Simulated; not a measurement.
A generated cell, not matched to a known phase here, of HfCl$_{2}$: Pbcn (No. 60), oP12; a = 6.2765 Å, b = 7.2170 Å, c = 5.5509 Å, α = 90.00°, β = 90.00°, γ = 90.00°; Hf 4c (0.000, 0.087, 0.250); Cl 8d (0.231, 0.360, 0.088). Computed with PBEsol (plane waves to 420 eV, PAW, scalar-relativistic). Element references, the lowest calculated here: Hf (P6₃/mmc), Cl (Cmce); gases are represented by their molecular solids.

Total energies (eV/atom, σ → 0; comparable only within this code, potentials and settings):

```csv
phase,E (eV/atom)
HfCl2 (Pbcn),-5907.819
Hf (P6₃/mmc),-15598.026
Cl (Cmce),-1060.812
```

**Question.** What is the formation energy of this Pbcn form of HfCl2 from the elements?

**Answer.** E_f = -5907.819 − [1 × (-15598.026) + 2 × (-1060.812)] / 3 = -1.27 eV/atom (-3.8 eV per formula unit).

A lower structure of this composition may exist, and whether it forms at all is not checked here.

Static energies, no anion corrections, no zero-point energy. Values are rounded to 0.01 eV/atom. Not shown to be the ambient phase of their composition (a lower form may be missing, and a cell relaxed within its start's symmetry can be a saddle point): HfCl2 (Pbcn). Spin-orbit coupling is missing from these energies, which matters for elements this heavy. The compounds carry no spin polarisation. The d or f electrons are treated with no Hubbard U.
